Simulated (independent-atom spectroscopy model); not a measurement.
**Angle-resolved photoemission from 1.9 nm MoS₂ on GaN**

Calculated: angle-resolved photoelectron peak ratio of a uniform film on a substrate, with effective attenuation lengths from TPP-2M inelastic mean free paths (nominal band gaps) corrected for elastic scattering by the single-scattering albedo, Dirac-Hartree-Slater cross sections, magic-angle geometry in the dipole approximation. Angles are from the surface normal. Film MoS₂ (4.98 g/cm³) on GaN (6.15 g/cm³), photon energy 9251.7 eV, peaks S 1s (film) and Ga 2s (substrate).

Attenuation lengths: 8.74 nm for the film peak in the film, 10.1 nm for the substrate peak in the film and 9.61 nm in the substrate.

The ratio is R = R∞·[1 − exp(−d/(L_f cos θ))]/exp(−d/(L_s cos θ)), with L_f and L_s the first two lengths and R∞ = 1.078 the ratio of the bulk signals, which holds the third.

```csv
emission angle (°),film/substrate ratio
0,0.254
10,0.259
20,0.272
30,0.298
40,0.341
45,0.373
50,0.415
55,0.473
```
